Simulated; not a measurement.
A run. Input:

Input:
```yaml
crystal:
  lattice:
    - [0.0, 2.0508389082, 2.0508389082]
    - [2.0508389082, 0.0, 2.0508389082]
    - [2.0508389082, 2.0508389082, 0.0]
  atoms:
    - { symbol: Au, position: [0.0, 0.0, 0.0] }
kpoints:
  mp_grid: { grid: [17, 17, 17] }
  band_path:
    path:
      - [[0.0, 0.0, 0.0], [0.5, 0.0, 0.5], [0.625, 0.25, 0.625]]  # Γ-X-U
      - [[0.375, 0.375, 0.75], [0.0, 0.0, 0.0], [0.5, 0.5, 0.5], [0.5, 0.25, 0.75], [0.5, 0.0, 0.5]]  # K-Γ-L-W-X
    npoints: 18
basis: { xc_grid: 2 }
hamiltonian:
  xc: pbe
  dispersion: d3bj
  pseudopotentials: { kind: paw }
scf:
  n_extra_bands: 8
  convergence: { dr2_threshold: 0.0000000001 }
  occupations: { method: gaussian, width: 0.1 }
checkpoint: { write: metal.run }
output:
  forces: true
  stress: true
  eigenvalues: true
  cutoff_correction: 700 eV
  dos:
    e_range: [-15.0, 12.0]
    de: 0.05
    nscf_kmesh: { grid: [26, 26, 26] }
    projected: { site_lists: { cell: [Au] } }
```

Output (shortened):

```
Pseudopotential: Au, paw, valence charge 19
Functional definition: PBE
Crystal: 1 atoms, lattice volume = 17.251 Å³
Basis set: ecut = 420 eV, 331 PW (Γ), exchange–correlation on 40×40×40 points (8 copies of the dense FFT grid, shifted against one another)
Bands: 18, of which v1, the nominal top of the filled ones, is band 10 counted from 1 (9 counted from 0)
Symmetry: 48 space group operations
Space group: Fm-3m (ITA 225), of the structure as read, at distance tolerance 2.6e-5 Å
k-points: 165 of 4913
SCF iter   1: F=—  HF=-13149.970920 eV  |F-HF|=—  |Δ(HF+E_count)|=         —  Δρ=1.51e-3  dr2=6.75e-5  ethr=1.77e-3  ⟨swp⟩=4.8  Hψ=14259  notcnv=0  defer=62
preconditioner: auto → none
SCF iter   2: F=—  HF=-13149.971102 eV  |F-HF|=—  |Δ(HF+E_count)|=   1.82e-4  Δρ=8.79e-4  dr2=2.93e-5  ethr=3.55e-7  ⟨swp⟩=2.5  Hψ=5816  notcnv=0  defer=139
SCF iter   3: F=—  HF=-13149.971193 eV  |F-HF|=—  |Δ(HF+E_count)|=   9.11e-5  Δρ=2.89e-4  dr2=7.22e-6  ethr=1.54e-7  ⟨swp⟩=2.0  Hψ=3284  notcnv=0  defer=139
SCF iter   4: F=—  HF=-13149.971194 eV  |F-HF|=—  |Δ(HF+E_count)|=   7.39e-7  Δρ=9.58e-5  dr2=1.72e-6  ethr=3.80e-8  ⟨swp⟩=2.4  Hψ=3161  notcnv=0  defer=139
SCF iter   5: F=—  HF=-13149.971192 eV  |F-HF|=—  |Δ(HF+E_count)|=   2.07e-6  Δρ=4.15e-5  dr2=3.21e-7  ethr=9.06e-9  ⟨swp⟩=1.2  Hψ=2502  notcnv=0  defer=139
SCF iter   6: F=—  HF=-13149.971192 eV  |F-HF|=—  |Δ(HF+E_count)|=   8.24e-8  Δρ=1.23e-6  dr2=1.17e-10  ethr=1.69e-9  ⟨swp⟩=2.1  Hψ=3168  notcnv=0  defer=139
SCF iter   7: F=-13149.971192 eV  HF=-13149.971192 eV  |F-HF|=1.82e-12  |Δ(HF+E_count)|=  1.64e-10  Δρ=2.12e-7  dr2=5.92e-12  ethr=1.00e-12  ⟨swp⟩=8.6  Hψ=12227  notcnv=0
SCF 1 converged in 7 iterations: F = -13149.971192 eV  dr2 = 5.92e-12
NSCF: frozen V_eff on 110 k-points
NSCF: frozen V_eff on 511 k-points
SCF converged after 7 iterations
Free energy (F): -13149.971192 eV
Harris-Foulkes:  -13149.971192 eV  (|F-HF|=1.82e-12)
Internal energy: -13149.968947 eV  (E = F + TS)
E sigma→0 (E₀):  -13149.970070 eV
Entropy (-TS):   -0.002245 eV (-2.245 meV/atom)
Estimated correction to a cutoff of 700 eV: -0.001455 eV
Fermi energy:    20.445959 eV
--- Per-component energies (eV) ---
  E_band       = -212.127359
  E_kinetic    = 604.897703
  E_local      = -1722.274977  (includes V_loc(G=0)·N_el)
  E_nonlocal   = 74.264546
  E_hartree    = 733.919470
  E_xc         = -228.088551
  E_vxc        = -275.352416  (∫ρ·V_xc dr)
  E_paw        = -9706.712912  (= ΣΔE_a)
  E_vpaw       = -361.502504  (= ΣTr[D̂ρ^β])
  E_aug_tail   = 0.001471  (compensation charges beyond the density's cutoff)
  E_ewald      = -2905.318420
  E_disp       = -0.657277  (pairwise vdW)
  E_smearing   = -0.002245  (= −TS)
  E_closure    = 0.000000  (closes the sum)
  Σ components = -13149.971192   (vs F -13149.971192, Δ=0.00e0)
  [band-id]    e_kinetic+e_local+e_nonlocal+2·e_hartree+e_vxc+e_vpaw+e_augmentation_tail = -212.127237   (vs E_band -212.127359, Δ=1.22e-4)
--- Forces (eV/Å), atoms counted from 1 ---
  atom   1  Au     0.00000000     0.00000000     0.00000000
  max |Σ_I F_I| component: 0.0 eV/Å
--- Stress (GPa, compression-positive) ---
       -0.000117       0.000000       0.000000
        0.000000      -0.000117       0.000000
        0.000000       0.000000      -0.000117
  P = ⅓ Tr σ = -0.0001 GPa (-0.001 kbar)
--- Band table (eV; the first three rows and the last of 165) ---
  k-point 0: bands = ["-85.0997", "-36.4547", "-36.4547", "-36.4547", "10.5677", "15.6786", "15.6786", "15.6786", "17.1661", "17.1661", "34.7953", "38.7243", "38.7243", "38.7243", "43.5934", "47.9065", "47.9065", "47.9065"]
  k-point 1: bands = ["-85.0993", "-36.4619", "-36.4558", "-36.4558", "10.6877", "15.6397", "15.7198", "15.7198", "17.1475", "17.1475", "34.9338", "37.9434", "38.8639", "38.8639", "44.2402", "46.5870", "47.2441", "47.2441"]
  k-point 2: bands = ["-85.0982", "-36.4822", "-36.4589", "-36.4589", "11.0367", "15.5435", "15.8251", "15.8251", "17.1122", "17.1122", "35.2140", "36.3831", "39.2549", "39.2549", "43.7170", "45.8773", "45.8773", "46.9096"]
  k-point 164: bands = ["-85.0849", "-36.6009", "-36.5883", "-36.5347", "14.4394", "15.0509", "15.3753", "17.0503", "18.6229", "24.5956", "26.4540", "27.0036", "29.8774", "42.3941", "42.5375", "44.8406", "47.7556", "51.5259"]
```

Cost: about 10 core-seconds (a rough figure) on shared cores.

The PBE+D3(BJ) relaxation kept the symmetry of its start. The pairwise dispersion correction was not fitted to metals. Scalar-relativistic: spin–orbit coupling is off unless named, which matters more the heavier the elements.

Potentials: the later of the program's two PAW sets.

The program is a plane-wave DFT code.
